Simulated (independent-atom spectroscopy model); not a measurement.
## BaZnSbF: microprobe k-ratios

Material: BaZnSbF, density 5.922 g/cm³ (from a cell in the Crystallography Open Database). k-ratios are calculated against notional pure-element standards by Monte Carlo with 8000 tracks; absorption is included, secondary fluorescence is not, and H to Be give no line. Absorption of lines under 1 keV comes from tables that are poor there, so their k-ratios are uncertain by tens of per cent; lines near an edge of the matrix are ill-defined too.

Beam 20 keV at normal incidence, take-off angle 52.5°.

```tsv
line	mass share (%)	k-ratio	k / mass fraction	escaping fraction	mean depth (nm)
Ba Lα	40.0	0.351	0.88	0.85	430
Zn Kα	19.0	0.202	1.06	0.95	350
Sb Lα	35.4	0.338	0.95	0.86	450
F Kα	5.5	0.0234	0.42	0.23	520
```

Run: 1.1 s of CPU time on 1 thread of Intel(R) Xeon(R) Processor @ 2.60GHz (shared host), peak memory 0.87 GiB. The time includes the standards where they had not yet been cached.
